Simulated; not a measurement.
YSF:
```
YSF
1.0
    3.78805     0.00000     0.00000
    0.00000     3.78805     0.00000
    0.00000     0.00000     6.86985
Y S F
2 2 2
Direct
  0.00000   0.50000   0.22856
  0.50000   0.00000   0.77144
  0.00000   0.50000   0.64347
  0.50000   0.00000   0.35653
  0.00000   0.00000   0.00000
  0.50000   0.50000   0.00000
```

Relaxed with PBE. Special points in fractions of this cell's reciprocal vectors: Γ (0.000, 0.000, 0.000); X (0.000, 0.500, 0.000); M (0.500, 0.500, 0.000); Z (0.000, 0.000, 0.500); R (0.000, 0.500, 0.500); A (0.500, 0.500, 0.500).

Task: List the band energies nearest the valence-band maximum at these points for DFT-PBE with PAW potentials.

Result: In eV from the valence-band maximum; about four levels below and three above (degenerate sets whole), none deeper than 8.9 eV; points with the same levels are listed once.

```tsv
k	below	above
Γ	-1.67 -1.67 -0.27 0.00 0.00	1.33 3.01 3.72
X	-1.64 -1.64 -1.08 -1.08	3.70 3.70 4.57 4.57
M	-1.71 -1.71 -1.21 -1.21	4.75 4.75 4.97 4.97
Z	-1.58 -1.58 -1.03 -0.06 -0.06	1.90 2.28 3.92
R	-1.58 -1.58 -0.83 -0.83	4.01 4.01 4.33 4.33
A	-1.50 -1.50 -1.26 -1.26	4.77 4.77 5.32 5.32
```

Space group P4/nmm. The first step of the workflow began from a Materials Project structure, measured or hypothetical; the Crystallography Open Database copy checked does not list it. COD files the formula under space group No. 194, so this cell is another polymorph or a model. Its standing as an ambient phase is unchecked. The cell was relaxed with PBE under the symmetry of its start; whether a distortion lowers the energy is not shown. The run is not spin-polarised. Scalar-relativistic: spin–orbit coupling is off unless named, which matters more the heavier the elements.

Potentials: the earlier of the program's two PAW sets.
